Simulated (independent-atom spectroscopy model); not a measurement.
Electron backscattering and penetration of YZnRh

Material: YZnRh, density 7.602 g/cm³ (from a DFT-relaxed cell). Monte Carlo simulation with 6000 electron tracks, free-atom Dirac elastic cross sections and the Joy-Luo stopping power; no straggling, secondaries or channelling.

Beam tilt 0° from the normal.

```tsv
beam (keV)	backscatter coefficient	mean exit energy / beam energy	depth holding 99 % of tracks (nm)	median deposition depth (nm)	radius holding 90 % of exits (nm)
3	0.35	0.71	66	19	31
10	0.35	0.72	400	120	200
15	0.36	0.72	740	230	410
```

Run: 0.71 s of CPU time on 1 thread of Intel(R) Xeon(R) Processor @ 2.60GHz (shared host), peak memory 0.87 GiB.
